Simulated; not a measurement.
## GaAg2 and its competing phases

Method: DFT PBE, scalar-relativistic, plane waves, PAW. Settings: cutoff 420 eV, Γ-centred meshes spaced at most about 0.3 Å⁻¹, and about 0.25 Å⁻¹ or finer for metals (2π included), Gaussian smearing. No spin polarisation.

Formation energies are uncorrected and refer to the elements' standard structures at the same level.

Temperature and zero-point effects are left out.

The competitors are the elements and 4 reference phases of this chemical system (from databases or known types: Ga3Ag, GaAg, GaAg2, GaAg3), relaxed at the same level; other known phases may be missing.

The candidate was reached from: random cell.

```
Ga Ag
1.0
     0.00000    5.84997    5.84997
     5.84997    0.00000    5.84997
     5.84997    5.84997    0.00000
Ga Ag
2 4
Direct
  0.75000 0.75000 0.75000
  0.50000 0.50000 0.50000
  0.62500 0.62500 0.62500
  0.62500 0.62500 0.12500
  0.62500 0.12500 0.62500
  0.12500 0.62500 0.62500
```

Q: Where does it stand against these competitors?

A: Not the lowest form: another structure of the same formula lies lower. Its formation energy is 0.918 eV/atom. The lowest competing phase at this composition is this:

```json
{"phase": "GaAg2", "space group": "P-62m (No. 189)", "source": "Materials Project", "share of atoms": "1.0000", "ΔE_f (eV/atom)": "-0.048"}
```

The candidate lies 0.97 eV/atom above this phase. The candidate matches no cell in the subsets of the Crystallography Open Database and the Materials Project at hand. The margin is far too high for a likely synthesis. It has the beta-cristobalite type.
